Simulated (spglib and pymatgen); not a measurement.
Space group P-3m1 (No. 164); a = 4.282 Å, b = 4.282 Å, c = 42.944 Å, α = 90.00°, β = 90.00°, γ = 120.00°

| atom | site | symmetry | x | y | z |
|---|---|---|---|---|---|
| Cd | 2c | 3m. | 0.0000 | 0.0000 | 0.3333 |
| Cd | 2d | 3m. | 0.3333 | 0.6667 | 0.1666 |
| Cd | 1b | -3m. | 0.0000 | 0.0000 | 0.5000 |
| Cd | 1a | -3m. | 0.0000 | 0.0000 | 0.0000 |
| I | 2d | 3m. | 0.6667 | 0.3333 | 0.1265 |
| I | 2d | 3m. | 0.3333 | 0.6667 | 0.0401 |
| I | 2d | 3m. | 0.6667 | 0.3333 | 0.4599 |
| I | 2c | 3m. | 0.0000 | 0.0000 | 0.2068 |
| I | 2d | 3m. | 0.3333 | 0.6667 | 0.3735 |
| I | 2d | 3m. | 0.6667 | 0.3333 | 0.2932 |

**Question.** Compute the powder pattern for Mo Kα radiation (λ = 0.71073 Å).

**Answer.** Simulated powder pattern, Mo Kα, λ = 0.71073 Å (kinematic, ideal powder, no thermal factors, no anomalous dispersion; the 30 strongest lines at most, above 1 %, up to 2θ = 45°):

```json
[
 {"2θ (°)": "5.69", "d (Å)": "7.157", "I/Imax (%)": "46", "hkl": "(0006)"},
 {"2θ (°)": "11.40", "d (Å)": "3.579", "I/Imax (%)": "10", "hkl": "(0 0 0 12)"},
 {"2θ (°)": "11.64", "d (Å)": "3.505", "I/Imax (%)": "11", "hkl": "(0 1 -1 4)+(1 0 -1 4)"},
 {"2θ (°)": "11.98", "d (Å)": "3.405", "I/Imax (%)": "7.3", "hkl": "(1 0 -1 5)+(0 1 -1 5)"},
 {"2θ (°)": "12.39", "d (Å)": "3.293", "I/Imax (%)": "100", "hkl": "(0 1 -1 6)+(1 0 -1 6)"},
 {"2θ (°)": "12.86", "d (Å)": "3.174", "I/Imax (%)": "21", "hkl": "(1 0 -1 7)+(0 1 -1 7)"},
 {"2θ (°)": "13.38", "d (Å)": "3.051", "I/Imax (%)": "8.2", "hkl": "(1 0 -1 8)+(0 1 -1 8)"},
 {"2θ (°)": "13.94", "d (Å)": "2.928", "I/Imax (%)": "22", "hkl": "(0 1 -1 9)+(1 0 -1 9)"},
 {"2θ (°)": "14.55", "d (Å)": "2.807", "I/Imax (%)": "17", "hkl": "(1 0 -1 10)+(0 1 -1 10)"},
 {"2θ (°)": "15.19", "d (Å)": "2.689", "I/Imax (%)": "9.5", "hkl": "(0 1 -1 11)+(1 0 -1 11)"},
 {"2θ (°)": "15.86", "d (Å)": "2.575", "I/Imax (%)": "22", "hkl": "(0 1 -1 12)+(1 0 -1 12)"},
 {"2θ (°)": "16.57", "d (Å)": "2.467", "I/Imax (%)": "8.8", "hkl": "(1 0 -1 13)+(0 1 -1 13)"},
 {"2θ (°)": "17.29", "d (Å)": "2.364", "I/Imax (%)": "10", "hkl": "(0 1 -1 14)+(1 0 -1 14)"},
 {"2θ (°)": "18.04", "d (Å)": "2.266", "I/Imax (%)": "13", "hkl": "(1 0 -1 15)+(0 1 -1 15)"},
 {"2θ (°)": "19.11", "d (Å)": "2.141", "I/Imax (%)": "61", "hkl": "(1 1 -2 0)"},
 {"2θ (°)": "19.60", "d (Å)": "2.088", "I/Imax (%)": "7.6", "hkl": "(0 1 -1 17)+(1 0 -1 17)"},
 {"2θ (°)": "19.95", "d (Å)": "2.051", "I/Imax (%)": "13", "hkl": "(1 1 -2 6)"},
 {"2θ (°)": "20.40", "d (Å)": "2.006", "I/Imax (%)": "28", "hkl": "(1 0 -1 18)+(0 1 -1 18)"},
 {"2θ (°)": "22.30", "d (Å)": "1.837", "I/Imax (%)": "11", "hkl": "(1 1 -2 12)"},
 {"2θ (°)": "22.84", "d (Å)": "1.795", "I/Imax (%)": "20", "hkl": "(2 0 -2 6)+(0 2 -2 6)"},
 {"2θ (°)": "22.91", "d (Å)": "1.789", "I/Imax (%)": "12", "hkl": "(0 0 0 24)"},
 {"2θ (°)": "28.09", "d (Å)": "1.464", "I/Imax (%)": "11", "hkl": "(0 2 -2 18)+(2 0 -2 18)"},
 {"2θ (°)": "29.94", "d (Å)": "1.376", "I/Imax (%)": "17", "hkl": "(1 2 -3 6)+(2 1 -3 6)"},
 {"2θ (°)": "30.00", "d (Å)": "1.373", "I/Imax (%)": "31", "hkl": "(1 1 -2 24)"},
 {"2θ (°)": "30.87", "d (Å)": "1.335", "I/Imax (%)": "7.1", "hkl": "(0 1 -1 30)+(1 0 -1 30)"},
 {"2θ (°)": "33.41", "d (Å)": "1.236", "I/Imax (%)": "11", "hkl": "(3 0 -3 0)"},
 {"2θ (°)": "34.20", "d (Å)": "1.209", "I/Imax (%)": "12", "hkl": "(2 1 -3 18)+(1 2 -3 18)"},
 {"2θ (°)": "38.77", "d (Å)": "1.071", "I/Imax (%)": "7.0", "hkl": "(2 2 -4 0)"},
 {"2θ (°)": "40.86", "d (Å)": "1.018", "I/Imax (%)": "6.7", "hkl": "(3 1 -4 6)+(1 3 -4 6)"},
 {"2θ (°)": "40.90", "d (Å)": "1.017", "I/Imax (%)": "11", "hkl": "(3 0 -3 24)+(0 3 -3 24)"}
]
```

The structure is the DFT-relaxed one (GGA, GGA+U or r2SCAN) of Materials Project entry mp-567483. Worked out with spglib and pymatgen to 0.01 Å.
